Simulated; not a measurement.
Input:

Input:
```yaml
crystal:
  lattice:
    - [0.0, 3.3034948379, 3.3034948379]
    - [3.3034948379, 0.0, 3.3034948379]
    - [3.3034948379, 3.3034948379, 0.0]
  atoms:
    - { symbol: Sr, position: [0.0, 0.0, 0.0] }
    - { symbol: Te, position: [0.5, 0.5, 0.5] }
kpoints:
  mp_grid: { grid: [7, 7, 7] }
  band_path:
    path:
      - [[0.0, 0.0, 0.0], [0.5, 0.0, 0.5], [0.625, 0.25, 0.625]]  # Γ-X-U
      - [[0.375, 0.375, 0.75], [0.0, 0.0, 0.0], [0.5, 0.5, 0.5], [0.5, 0.25, 0.75], [0.5, 0.0, 0.5]]  # K-Γ-L-W-X
      - [VBM, CBM]
    npoints: 18
basis: { xc_grid: 2 }
hamiltonian:
  xc: pbesol
  pseudopotentials: { kind: paw }
scf:
  n_extra_bands: 8
  convergence: { dr2_threshold: 0.0000000001 }
  occupations: { method: fixed }
checkpoint: { write: static.run }
output:
  forces: true
  stress: true
  eigenvalues: true
  cutoff_correction: 700 eV
  dos:
    e_range: [-15.0, 12.0]
    de: 0.05
    nscf_kmesh: { grid: [11, 11, 11] }
    projected: { site_lists: { cell: [Sr, Te] } }
```

Output (shortened):

```
Pseudopotential: Sr, paw, valence charge 10
Pseudopotential: Te, paw, valence charge 16
Functional definition: PBEsol
Crystal: 2 atoms, lattice volume = 72.103 Å³
Basis set: ecut = 420 eV, 1411 PW (Γ), exchange–correlation on 64×64×64 points (8 copies of the dense FFT grid, shifted against one another)
Bands: 21, of which v1, the nominal top of the filled ones, is band 13 counted from 1 (12 counted from 0)
Symmetry: 48 space group operations
Space group: Fm-3m (ITA 225), of the structure as read, at distance tolerance 4.2e-5 Å
k-points: 20 of 343
SCF iter   1: F=—  HF=-10397.212117 eV  |F-HF|=—  |Δ(HF+E_count)|=         —  Δρ=1.98e-3  dr2=3.86e-3  ethr=1.77e-3  ⟨swp⟩=5.8  Hψ=2026  notcnv=0  defer=97
preconditioner: auto → none
SCF iter   2: F=—  HF=-10397.211147 eV  |F-HF|=—  |Δ(HF+E_count)|=   9.70e-4  Δρ=7.66e-4  dr2=2.69e-4  ethr=1.49e-5  ⟨swp⟩=3.8  Hψ=947  notcnv=0  defer=117
SCF iter   3: F=—  HF=-10397.211244 eV  |F-HF|=—  |Δ(HF+E_count)|=   9.67e-5  Δρ=2.92e-4  dr2=3.57e-5  ethr=1.04e-6  ⟨swp⟩=1.4  Hψ=440  notcnv=0  defer=115
SCF iter   4: F=—  HF=-10397.211265 eV  |F-HF|=—  |Δ(HF+E_count)|=   2.16e-5  Δρ=1.88e-5  dr2=1.87e-7  ethr=1.37e-7  ⟨swp⟩=2.0  Hψ=434  notcnv=0  defer=103
SCF iter   5: F=—  HF=-10397.211262 eV  |F-HF|=—  |Δ(HF+E_count)|=   2.96e-6  Δρ=3.46e-6  dr2=5.37e-9  ethr=7.19e-10  ⟨swp⟩=2.6  Hψ=605  notcnv=0  defer=74
SCF iter   6: F=—  HF=-10397.211262 eV  |F-HF|=—  |Δ(HF+E_count)|=   1.88e-9  Δρ=6.88e-7  dr2=4.70e-10  ethr=2.07e-11  ⟨swp⟩=2.2  Hψ=601  notcnv=0  defer=74
SCF iter   7: F=-10397.211262 eV  HF=-10397.211262 eV  |F-HF|=0.00e0  |Δ(HF+E_count)|=  5.82e-11  Δρ=1.09e-7  dr2=7.13e-12  ethr=1.00e-12  ⟨swp⟩=14.7  Hψ=2901  notcnv=0
SCF 1 converged in 7 iterations: F = -10397.211262 eV  dr2 = 7.13e-12
NSCF: frozen V_eff on 16 k-points
NSCF: frozen V_eff on 16 k-points
NSCF: frozen V_eff on 14 k-points
NSCF: frozen V_eff on 5 k-points
NSCF: frozen V_eff on 5 k-points
NSCF: frozen V_eff on 5 k-points
NSCF: frozen V_eff on 5 k-points
NSCF: frozen V_eff on 3 k-points
NSCF: frozen V_eff on 129 k-points
NSCF: frozen V_eff on 56 k-points
SCF converged after 7 iterations
Free energy (F): -10397.211262 eV
Harris-Foulkes:  -10397.211262 eV  (|F-HF|=0.00e0)
Internal energy: -10397.211262 eV  (E = F + TS)
E sigma→0 (E₀):  -10397.211262 eV
Estimated correction to a cutoff of 700 eV: -0.001058 eV
Fermi energy:    6.860263 eV
--- Per-component energies (eV) ---
  E_band       = -368.667258
  E_kinetic    = 426.835122
  E_local      = -2070.686563  (includes V_loc(G=0)·N_el)
  E_nonlocal   = -104.047839
  E_hartree    = 1034.599509
  E_xc         = -295.819925
  E_vxc        = -266.780036  (∫ρ·V_xc dr)
  E_paw        = -7229.930300  (= ΣΔE_a)
  E_vpaw       = -423.186693  (= ΣTr[D̂ρ^β])
  E_aug_tail   = -0.000203  (compensation charges beyond the density's cutoff)
  E_ewald      = -2158.670226
  E_core_change = 0.509163  (= ΣΔE_core)
  E_smearing   =  0.000000  (= −TS)
  E_closure    =  0.000000  (closes the sum)
  Σ components = -10397.211262   (vs F -10397.211262, Δ=0.00e0)
  [band-id]    e_kinetic+e_local+e_nonlocal+2·e_hartree+e_vxc+e_vpaw+e_augmentation_tail = -368.667195   (vs E_band -368.667258, Δ=6.34e-5)
--- Forces (eV/Å), atoms counted from 1 ---
  atom   1  Sr     0.00000000     0.00000000     0.00000000
  atom   2  Te     0.00000000     0.00000000     0.00000000
  max |Σ_I F_I| component: 0.0 eV/Å
--- Stress (GPa, compression-positive) ---
       -0.001205       0.000000       0.000000
        0.000000      -0.001205       0.000000
        0.000000       0.000000      -0.001205
  P = ⅓ Tr σ = -0.0012 GPa (-0.012 kbar)
--- Band table (eV; the first three rows and the last of 20) ---
  k-point 0: bands = ["-28.2664", "-28.2664", "-28.2543", "-28.2543", "-28.2543", "-27.6039", "-9.6234", "-9.6234", "-9.6234", "-3.2341", "6.8603", "6.8603", "6.8603", "9.6791", "10.0748", "10.0748", "10.0748", "10.7816", "10.7816", "14.1848", "18.8034"]
  k-point 1: bands = ["-28.2664", "-28.2664", "-28.2543", "-28.2542", "-28.2542", "-27.6029", "-9.6528", "-9.6243", "-9.6243", "-3.1143", "5.9940", "6.5611", "6.5611", "9.9409", "10.3514", "10.3514", "10.8244", "11.3374", "11.3374", "14.8824", "16.9887"]
  k-point 2: bands = ["-28.2664", "-28.2664", "-28.2542", "-28.2541", "-28.2541", "-27.6008", "-9.7168", "-9.6265", "-9.6265", "-2.8287", "4.7645", "6.0569", "6.0569", "10.0759", "11.0432", "11.0432", "12.3625", "12.6421", "12.6421", "15.0478", "15.9837"]
  k-point 19: bands = ["-28.2706", "-28.2663", "-28.2541", "-28.2540", "-28.2537", "-27.5926", "-9.7015", "-9.6971", "-9.6584", "-2.6389", "4.9668", "5.1438", "5.6054", "10.2659", "11.2742", "11.6223", "12.7141", "12.9499", "14.0421", "15.4255", "15.4780"]
```

Cost: roughly 14 core-seconds on shared cores.

The PBEsol relaxation kept the symmetry of its start. Spin–orbit coupling is left out wherever it is not named.

Potentials: the later of the program's two PAW sets.

The program is a plane-wave DFT code.
